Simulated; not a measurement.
Input and command of a plane-wave DFT calculation:

```yaml
crystal:
  lattice:
    - [5.4427335598, 0.0, -0.0300558153]
    - [0.0, 3.7950863055, 0.0]
    - [-1.0967623818, 0.0, 9.4465859403]
  atoms:
    - { symbol: Zr, position: [0.7158865222, 0.5, 0.3378325935] }
    - { symbol: Zr, position: [0.2825106797, 0.0, 0.6648393177] }
    - { symbol: Se, position: [0.4643057398, 0.0, 0.153198667] }
    - { symbol: Se, position: [0.237394792, 0.5, 0.4437293206] }
    - { symbol: Se, position: [0.7603864175, 0.0, 0.5594490361] }
    - { symbol: S, position: [0.125677382, 0.5, 0.8347200433] }
    - { symbol: S, position: [0.8935498431, 0.0, 0.178955376] }
    - { symbol: S, position: [0.5202886238, 0.5, 0.8272766459] }
    - { symbol: Ca, position: [0.8333333333, 0.0, 0.8888888889] }
basis:
  ecutwfc: 420
kpoints:
  mp_grid: { grid: [4, 6, 2] }
hamiltonian:
  xc: pbe
  dispersion: d3bj
scf:
  occupations: { method: gaussian, width: 0.1 }
output:
  forces: true
  stress: true
  eigenvalues: true
```

```bash
dft run input.yaml --threads 2 --pin off --max-ram 5120MiB --backend cpu --events-out ev --progress --plain --runs-dir out
```

Processor: Intel(R) Xeon(R) 6975P-C (Granite Rapids), 2 threads, on a host shared with other jobs.

Estimate time, memory and problem size.

About 6.6 s on 2 threads of Intel(R) Xeon(R) 6975P-C (Granite Rapids), with other jobs on the host, peak memory 0.61 GiB. It solves 60 bands at 24 k points (the mesh reduced by symmetry) with about 3809 plane waves, in 9 SCF iterations.